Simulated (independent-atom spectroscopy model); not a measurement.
Simulated: angle-resolved photoelectron peak ratio of a uniform film on a substrate, with effective attenuation lengths from TPP-2M inelastic mean free paths (nominal band gaps) corrected for elastic scattering by the single-scattering albedo, Dirac-Hartree-Slater cross sections, magic-angle geometry in the dipole approximation. Angles are from the surface normal. Film TiSi₂ (3.61 g/cm³) on Al₂O₃ (3.95 g/cm³), photon energy 5414.7 eV, peaks Ti 1s (film) and Al 1s (substrate).

Attenuation lengths: 0.955 nm for the film peak in the film, 6.04 nm for the substrate peak in the film and 6.94 nm in the substrate.

Question: The model is R = R∞·[1 − exp(−d/(L_f cos θ))]/exp(−d/(L_s cos θ)), with L_f and L_s the lengths of the film and substrate peaks in the film, and R∞ = 0.3832 the ratio of the two bulk signals. How thick is the film?

| emission angle (°) | film/substrate ratio |
| --- | --- |
| 0 | 0.283 |
| 10 | 0.286 |
| 20 | 0.296 |
| 30 | 0.314 |
| 40 | 0.342 |
| 45 | 0.361 |
| 50 | 0.385 |
| 55 | 0.415 |

Answer: d = 0.95 nm. At normal emission 1 − exp(−d/L_f) = 0.630 and exp(−d/L_s) = 0.855, which gives R ≈ 0.283.
